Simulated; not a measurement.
Question: SrSi in space group Cmcm (No. 63; Sr on 4c, Si on 4c) is relaxed with the unnamed program at the r²SCAN level (PAW). What lattice parameters of the conventional cell result?

Answer: a = 4.833 Å, b = 11.304 Å, c = 4.053 Å.

Question: Give the free coordinates with the occupied sites.

Answer: In one choice of origin and axes:

```csv
atom,site,symmetry,x,y,z
Sr,4c,m2m,0.0000,0.6383,0.2500
Si,4c,m2m,0.0000,0.0638,0.7500
```

Question: Is it a metal or does it have a gap at this level?

Answer: No gap at this level.

The first step of the workflow began from a Materials Project structure, measured or hypothetical; the Crystallography Open Database files this formula in space group No. 63, but the cells were not matched. Whether it is the stable phase at ambient conditions was not checked. The r²SCAN relaxation kept the symmetry of its start; its stability against distortions is not shown here. Scalar-relativistic: spin–orbit coupling is off unless named, which matters more the heavier the elements.

Potentials: the later of the program's two PAW sets.
